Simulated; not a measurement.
An input:

Input:
```yaml
crystal:
  lattice:
    - [0.0, 2.79, 2.79]
    - [2.79, 0.0, 2.79]
    - [2.79, 2.79, 0.0]
  atoms:
    - { symbol: Ca, position: [0.0, 0.0, 0.0] }
kpoints:
  mp_grid: { grid: [10, 10, 10] }
basis: { xc_grid: 2 }
hamiltonian:
  xc: lda
  pseudopotentials: { kind: paw }
scf:
  occupations: { method: gaussian, width: 0.1 }
relax:
  f_tol: 0.02
  max_steps: 150
  cell: {}
output: { eigenvalues: true }
```

How many symmetry operations and irreducible k-points will the run report?

48 operations, 47 of 1000 k-points.

With a cutoff of 420 eV, how many plane waves at Γ in the starting cell, before it relaxes?

869.

It took roughly 9 core-seconds on shared server cores.

Space group Fm-3m (fcc (Cu type)). The cell was relaxed with LDA under the symmetry of its start.

Potentials: the later of the program's two PAW sets.

The program is a plane-wave DFT code.
